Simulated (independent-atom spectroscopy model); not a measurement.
Calculated: angle-resolved photoelectron peak ratio of a uniform film on a substrate, with effective attenuation lengths from TPP-2M inelastic mean free paths (nominal band gaps) corrected for elastic scattering by the single-scattering albedo, Dirac-Hartree-Slater cross sections, magic-angle geometry in the dipole approximation. Angles are from the surface normal. Film CuO (6.12 g/cm³) on SrTiO₃ (5.12 g/cm³), photon energy 1486.7 eV, peaks Cu 2p3/2 (film) and Ti 2p3/2 (substrate).

Attenuation lengths: 0.947 nm for the film peak in the film, 1.59 nm for the substrate peak in the film and 1.69 nm in the substrate.

**Question.** The model is R = R∞·[1 − exp(−d/(L_f cos θ))]/exp(−d/(L_s cos θ)), with L_f and L_s the lengths of the film and substrate peaks in the film, and R∞ = 5.038 the ratio of the two bulk signals. How thick is the film?

```
emission angle (°)  film/substrate ratio
                 0                  22.6
                10                  23.2
                20                  25.3
                30                  29.6
                40                  38.1
                45                  45.6
                50                  57.5
                55                  77.7
```

**Answer.** d = 2.5 nm. At normal emission 1 − exp(−d/L_f) = 0.929 and exp(−d/L_s) = 0.207, which gives R ≈ 22.6.
